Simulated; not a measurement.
Task: Each is relaxed and computed with DFT-HSE06 with PAW potentials. Which is the only one with a gap?
A. ZrSi, rock salt
B. HfSi, rock salt
C. BeS, rock salt
D. TiGe, rock salt

Result: C, BeS, rock salt. BeS: gap 1.74 eV (indirect); HfSi: metal; TiGe: metal; ZrSi: metal. Constructed cells (a structure type filled with these elements, in neither database checked): BeS, rock salt; HfSi, rock salt; TiGe, rock salt; ZrSi, rock salt. All cells were relaxed under the symmetry of their starts (and spin orders); stability against distortions was not tested throughout. Rows with no word on spin ran without spin polarisation. Spin–orbit coupling is left out wherever it is not named.

Potentials: the later of the program's two PAW sets.
